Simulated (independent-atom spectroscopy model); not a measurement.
## X-ray reflectivity of MgF₂ / LiF / InSb / InP

Calculated: specular X-ray reflectivity by Parratt recursion with Névot-Croce roughness and Henke factors; no beam divergence or background; θ is the grazing angle of incidence, not 2θ. Photon energy 8047.8 eV; layers from the top.

| layer | density (g/cm³) | thickness (nm) | roughness of its top (nm) |
| --- | --- | --- | --- |
| MgF₂ | 3.08 | 6.8 | 0.99 |
| LiF | 2.5 | 13.9 | 0.64 |
| InSb | 5.63 | 8.35 | 0.37 |
| InP | 4.81 | substrate | 0.76 |

```tsv
θ (°)	log₁₀ R
0.08	0.00
0.11	0.00
0.14	-0.01
0.17	-0.01
0.2	-0.01
0.23	-0.03
0.26	-0.22
0.29	-0.32
0.32	-0.43
0.35	-0.77
0.38	-1.53
0.41	-2.56
0.44	-1.66
0.47	-1.54
0.5	-1.69
0.53	-2.05
0.56	-2.71
0.59	-4.35
0.62	-3.27
0.65	-2.83
0.68	-2.72
0.71	-2.80
0.74	-3.11
0.77	-3.69
0.8	-3.63
0.83	-3.18
0.86	-3.01
0.89	-3.05
0.92	-3.28
0.95	-3.76
0.98	-4.70
1.01	-4.32
1.04	-3.85
1.07	-3.70
1.1	-3.71
1.13	-3.83
1.16	-4.06
1.19	-4.38
1.22	-4.55
1.25	-4.41
1.28	-4.26
1.31	-4.25
1.34	-4.34
1.37	-4.50
1.4	-4.59
1.43	-4.56
1.46	-4.49
1.49	-4.50
1.52	-4.59
1.55	-4.77
```

The reflectivity stays below one half from 0.29° on. Away from its ends the grid shows 6 minima deeper than 0.02 in log₁₀ R, and log₁₀ R is -4.8 at 1.55°.
